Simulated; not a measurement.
Relaxed SnS$_{2}$ (CdI2 type):

```
CELL_PARAMETERS angstrom
      7.25193     0.00000     0.00000
     -1.81298     3.14018     0.00000
      0.00000     0.00000     5.57353
ATOMIC_POSITIONS crystal
  Sn 0.00000 0.00000 0.00000
  Sn 0.50000 0.00000 0.00000
  S  0.16667 0.66667 0.26441
  S  0.66667 0.66667 0.26441
  S  0.33333 0.33333 0.73559
  S  0.83333 0.33333 0.73559
```

Calculation: PBEsol-D3(BJ) (plane waves to 420 eV, PAW, scalar-relativistic). k mesh 9×9×5 (Γ-centred), Fermi-Dirac smearing 0.05 eV. SnS2 was relaxed with its symmetry unable to fall. The PAW data are the program's earlier set.

One atom of the cell was then moved (with its periodic images), all else fixed, and the forces (eV/Å) came out as:

```json
[
 {"atom": "Sn1", "Fx": "2.250", "Fy": "1.963", "Fz": "2.368"},
 {"atom": "Sn2", "Fx": "-1.342", "Fy": "-0.809", "Fz": "0.359"},
 {"atom": "S3", "Fx": "-0.420", "Fy": "-0.278", "Fz": "-0.881"},
 {"atom": "S4", "Fx": "0.011", "Fy": "0.007", "Fz": "-0.036"},
 {"atom": "S5", "Fx": "0.031", "Fy": "0.012", "Fz": "-0.090"},
 {"atom": "S6", "Fx": "-0.530", "Fy": "-0.896", "Fz": "-1.720"}
]
```

Question: Which atom was moved, and by which vector (Å)?

Answer: Sn1, by (-0.15, -0.15, -0.15), 0.26 Å in all.

(For displaced atoms, the force is minus the slope of the energy, and its curvature is a force constant, which sets phonon frequencies.)
